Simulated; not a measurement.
Relaxed CaClF (space group P4/nmm):

```
CaClF
1.0
    3.78050     0.00000     0.00000
    0.00000     3.78050     0.00000
    0.00000     0.00000     6.63536
Ca Cl F
2 2 2
Direct
  0.00000   0.50000   0.80365
  0.50000   0.00000   0.19635
  0.50000   0.00000   0.64269
  0.00000   0.50000   0.35731
  0.50000   0.50000   0.00000
  0.00000   0.00000   0.00000
```

A phonon eigenvector at Γ is frozen into this cell: atom i moves by Q times the vector below, so Q is the largest atomic displacement, in Å. The cell is held.

| atom | x | y | z |
|---|---|---|---|
| F5 | 0.000 | 0.000 | -1.000 |
| F6 | 0.000 | 0.000 | 1.000 |

Atoms not listed stay in place.

All values below come from LDA (plane waves to 420 eV, PAW, scalar-relativistic). k mesh 9×9×5 (Γ-centred), Fermi-Dirac smearing 0.05 eV. The energy includes the smearing's −TS. CaClF was relaxed with its symmetry unable to fall. ΔE is measured from the undisplaced structure.

```json
[
 {"Q (Å)": "-0.1000", "ΔE (meV/cell)": "50.1"},
 {"Q (Å)": "-0.0833", "ΔE (meV/cell)": "34.7"},
 {"Q (Å)": "-0.0667", "ΔE (meV/cell)": "22.2"},
 {"Q (Å)": "-0.0500", "ΔE (meV/cell)": "12.5"},
 {"Q (Å)": "-0.0333", "ΔE (meV/cell)": "withheld"},
 {"Q (Å)": "-0.0167", "ΔE (meV/cell)": "1.4"},
 {"Q (Å)": "0.0000", "ΔE (meV/cell)": "0.0"},
 {"Q (Å)": "0.0167", "ΔE (meV/cell)": "1.4"},
 {"Q (Å)": "0.0333", "ΔE (meV/cell)": "withheld"},
 {"Q (Å)": "0.0500", "ΔE (meV/cell)": "12.5"},
 {"Q (Å)": "0.0667", "ΔE (meV/cell)": "22.2"},
 {"Q (Å)": "0.0833", "ΔE (meV/cell)": "34.7"},
 {"Q (Å)": "0.1000", "ΔE (meV/cell)": "50.1"}
]
```

Question: Fit an even polynomial form (powers 2, 4) to the given rows and predict ΔE at Q = 0.0333.

Answer: Least squares on the 11 given rows: ΔE = (4982)·Q² + (2750)·Q⁴, in meV/cell with Q in Å; root-mean-square residual 0.02 meV/cell. At 0.0333 the fit gives 5.5 meV/cell; the calculation gives 5.5 meV/cell, the same to the digits shown. The quadratic term alone would give 5.5 meV/cell.

(For displaced atoms, the force is minus the slope of the energy, and its curvature is a force constant, which sets phonon frequencies.)
